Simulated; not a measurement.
La$_{3}$In (Cu3Au type, Pm-3m) under volume change, plane-wave PAW PBE, scaled uniformly.

```csv
V (Å³/atom),E − E(relaxed) (meV/atom),P (GPa)
29.783,(withheld),(withheld)
30.765,15.4,2.66
31.747,(withheld),(withheld)
32.729,0.0,-0.01
33.711,3.4,-1.07
34.693,12.8,-1.98
35.675,27.4,-2.77
```

Task: What belongs in the gaps?

Result: 
- 31.747, E − E(relaxed) (meV/atom): 3.6
- 31.747, P (GPa): 1.23
- 29.783, E − E(relaxed) (meV/atom): 36.7
- 29.783, P (GPa): 4.32

Task: What does a third-order Birch–Murnaghan fit give for V₀, B₀ and B′?

Result: V₀ = 32.72 Å³/atom, B₀ = 38.1 GPa, B′ = 4.0.

The workflow started from a Materials Project entry (that database holds measured and hypothetical structures alike); the Crystallography Open Database files this formula in space group No. 221, but the cells were not matched. Whether it is the stable phase at ambient conditions was not checked. The PBE relaxation kept the symmetry of its start; of distortions, only those at the zone centre were tested. Scalar-relativistic: spin–orbit coupling is off unless named, which matters more the heavier the elements.

Potentials: the later of the program's two PAW sets.
